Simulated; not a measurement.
A starting guess for Mg₂Ge:

```xyz
6
Lattice="6.5231 0.0000 0.0000 0.0000 6.5231 0.0000 0.0000 0.0000 6.5231" Properties=species:S:1:pos:R:3 pbc="T T T"
Mg     4.8923     4.8923     4.8923
Mg     4.8923     1.6308     1.6308
Mg     1.6308     4.8923     1.6308
Mg     1.6308     1.6308     4.8923
Ge     0.0000     0.0000     0.0000
Ge     3.2615     3.2615     3.2615
```

Problem. What pressure does the unnamed program at the PBE level (PAW) find here?

Solution. -4.0 GPa.

Problem. Cell and atoms are relaxed under the start's symmetry. What changes?

Solution. The volume shrinks by 27.2 % and the energy changes by -209 meV/atom; space group Pn-3m. Structure at the end of this first relaxation, on a coarse k-mesh:
```xyz
6
Lattice="5.8678 0.0000 0.0000 0.0000 5.8678 0.0000 0.0000 0.0000 5.8678" Properties=species:S:1:pos:R:3 pbc="T T T"
Mg     4.4009     4.4009     4.4009
Mg     4.4009     1.4670     1.4670
Mg     1.4670     4.4009     1.4670
Mg     1.4670     1.4670     4.4009
Ge     0.0000     0.0000     0.0000
Ge     2.9339     2.9339     2.9339
```

A made-up cell: these elements were put on the sites of a structure type; neither database checked (COD, Materials Project) lists it. COD files the formula under space group No. 225, so this cell is another polymorph or a model. Its standing as an ambient phase is unchecked. The PBE relaxation kept the symmetry of its start; whether a distortion lowers the energy is not shown.

Potentials: the later of the program's two PAW sets.
